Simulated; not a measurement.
HfCoSi:
```
HfCoSi
1.0
    6.35123     0.00000     0.00000
    0.00000     3.85839     0.00000
    0.00000     0.00000     7.01945
Hf Co Si
4 4 4
Direct
  0.00423   0.25000   0.69397
  0.99577   0.75000   0.30603
  0.49577   0.75000   0.19397
  0.50423   0.25000   0.80603
  0.15077   0.25000   0.06496
  0.84923   0.75000   0.93504
  0.34923   0.75000   0.56496
  0.65077   0.25000   0.43504
  0.28339   0.25000   0.39236
  0.71661   0.75000   0.60764
  0.21661   0.75000   0.89236
  0.78339   0.25000   0.10764
```
The run started spin-polarised and ended ferromagnetic.

Relaxed with r²SCAN. Special points in fractions of this cell's reciprocal vectors: Γ (0.000, 0.000, 0.000); X (0.500, 0.000, 0.000); S (0.500, 0.500, 0.000); Y (0.000, 0.500, 0.000); Z (0.000, 0.000, 0.500); U (0.500, 0.000, 0.500); R (0.500, 0.500, 0.500); T (0.000, 0.500, 0.500).

**Question.** List the band energies nearest the Fermi level at these points for r²SCAN in a plane-wave PAW code.

**Answer.** In eV from the Fermi level; about four levels below and three above (degenerate sets whole), none deeper than 8.9 eV; points with the same levels are listed once.

```tsv
k	below	above
Γ ↑	-0.83 -0.72 -0.69 -0.32	0.04 0.08 0.82
X ↑	-0.62 -0.62 -0.30 -0.30	0.33 0.33 0.75 0.75
S ↑	-0.72 -0.72 -0.72 -0.72	0.76 0.76 0.76 0.76
Y ↑	-1.31 -1.31 -0.26 -0.26	0.99 0.99 1.29 1.29
Z ↑	-0.46 -0.46 -0.22 -0.22	0.56 0.56 1.56 1.56
U ↑	-1.05 -1.05 -0.05 -0.05	0.11 0.11 0.28 0.28
R ↑	-0.58 -0.58 -0.58 -0.58	0.59 0.59 0.59 0.59
T ↑	-1.11 -1.11 -0.61 -0.61	0.13 0.13 1.51 1.51
Γ ↓	-0.50 -0.46 -0.35 -0.28	0.21 0.26 0.85 0.85
X ↓	-0.58 -0.58 -0.51 -0.51	0.13 0.13 1.08 1.08
S ↓	-1.08 -1.08 -1.08 -1.08	0.23 0.23 0.23 0.23
Y ↓	-0.92 -0.92 -0.24 -0.24	0.84 0.84 1.53 1.53
Z ↓	-0.56 -0.56 -0.44 -0.44	0.33 0.33 0.84 0.84
U ↓	-0.77 -0.77 -0.63 -0.63	0.67 0.67 0.88 0.88 0.88 0.88
R ↓	-1.12 -1.12 -1.12 -1.12	0.37 0.37 0.37 0.37
T ↓	-1.10 -1.10 -1.00 -1.00	0.12 0.12 0.26 0.26
```

Space group Pnma. The first step of the workflow began from a Materials Project structure, measured or hypothetical; the Crystallography Open Database copy checked does not list it. Its standing as an ambient phase is unchecked. The cell was relaxed with r²SCAN under the symmetry of its start; its stability against distortions is not shown here. The final state is ferromagnetic, chosen from 4 collinear starts compared on coarse meshes (ties went to the first, and starts can fall back to one state), not a proven ground state. Other orbital occupations within this spin state were not tried. For itinerant 3d metals, meta-GGAs of the SCAN family and hybrids are commonly reported to give too large moments. Scalar-relativistic: spin–orbit coupling is off unless named, which matters more the heavier the elements.

Potentials: the later of the program's two PAW sets.
